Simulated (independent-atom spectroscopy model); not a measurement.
# X-ray reflectivity of Au / Pd / Si

Model calculation of the specular X-ray reflectivity by Parratt recursion with Névot-Croce roughness and Henke factors; no beam divergence or background; θ is the grazing angle of incidence, not 2θ. Photon energy 10000 eV; layers from the top.

```
layer  density (g/cm³)  thickness (nm)  roughness of its top (nm)
   Au            17.73            37.9                       0.52
   Pd            10.41            3.16                       0.88
   Si             2.33       substrate                       0.73
```

(θ (°), log₁₀ R): (0.070, -0.01), (0.090, -0.01), (0.110, -0.02), (0.130, -0.02), (0.150, -0.03), (0.170, -0.03), (0.190, -0.03), (0.210, -0.04), (0.230, -0.04), (0.250, -0.05), (0.270, -0.05), (0.290, -0.06), (0.310, -0.07), (0.330, -0.08), (0.350, -0.10), (0.370, -0.12), (0.390, -0.15), (0.410, -0.22), (0.430, -0.41), (0.450, -0.65), (0.470, -0.83), (0.490, -1.00), (0.510, -1.17), (0.530, -1.21), (0.550, -1.43), (0.570, -1.47), (0.590, -1.54), (0.610, -1.70), (0.630, -1.74), (0.650, -1.83), (0.670, -1.94), (0.690, -1.95), (0.710, -2.06), (0.730, -2.22), (0.750, -2.16), (0.770, -2.18), (0.790, -2.41), (0.810, -2.50), (0.830, -2.34), (0.850, -2.42), (0.870, -2.74), (0.890, -2.72), (0.910, -2.52), (0.930, -2.64), (0.950, -3.02), (0.970, -2.94), (0.990, -2.72), (1.010, -2.84), (1.030, -3.25), (1.050, -3.17), (1.070, -2.93), (1.090, -3.03), (1.110, -3.43), (1.130, -3.41), (1.150, -3.15), (1.170, -3.21), (1.190, -3.57), (1.210, -3.65), (1.230, -3.38), (1.250, -3.39)

The reflectivity stays below one half from 0.43° on. Away from its ends the grid shows 7 minima deeper than 0.02 in log₁₀ R, and log₁₀ R is -3.4 at 1.25°.
